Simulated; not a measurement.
The cell whose phonons are given is a generated cell of Nb: the first start was made by placing the elements on the sites of a structure type, and the end was not matched to a known phase here, so it may be hypothetical. Known forms of Nb include space group No. 229.

Phonons of a relaxed structure of Nb by density-functional perturbation theory (low response-accuracy setting, no LO–TO term) at Γ and zone-boundary points with q components 0 or ½ of the primitive reciprocal vectors. Method: r2SCAN (plane waves to 500 eV, PAW, scalar-relativistic). Γ-centred k-mesh 18×18×18, Fermi–Dirac smearing 0.05 eV. The values are rounded to 5 cm⁻¹; in metals and narrow-gap cells they move by 10 % and more with mesh and smearing.

```xyz
1
Lattice="1.5806 0.9126 2.1356 -1.5806 0.9126 2.1356 0.0000 -1.8252 2.1356" Properties=species:S:1:pos:R:3 pbc="T T T"
Nb     0.0000     0.0000     3.2034
```

Space group R-3m (No. 166), AFLOW prototype A_hR1_166_a (A10, as in Hg).

Are there soft modes? Where, and how strong?

It is dynamically unstable: imaginary modes at L (½, 0, 0) (25i cm⁻¹).

Give the phonon wavenumbers.


| q | wavenumbers (cm⁻¹; i marks imaginary) |
|---|---|
| Γ | 0 (×3) |
| L (½, 0, 0) | 25i, 70, 230 |
| F (½, ½, 0) | 145, 185, 210 |
| T (½, ½, ½) | 145 (×2), 180 |

The atoms are displaced along the most unstable mode at L (½, 0, 0) (largest move 0.15 Å) and cell and atoms are relaxed. What results?

The pattern moves Nb by 1.00 (largest amplitude of each element, relative to the largest of all) and lowers the symmetry to C2/c (No. 15) in a cell of 2 atoms. On relaxation it does not go back: it reaches C2/c (No. 15), 0.14 eV/atom below the parent; volume -0.7 %.

Space group C2/c (No. 15); a = 5.566 Å, b = 2.747 Å, c = 5.446 Å, α = γ = 90.00°, β = 118.18°

| atom | site | symmetry | x | y | z |
|---|---|---|---|---|---|
| Nb | 4e | 2 | 0.0000 | 0.4520 | 0.2500 |
(The calculation used a cell of 2 atoms; values per cell refer to that cell.)

No spin polarisation in the result.
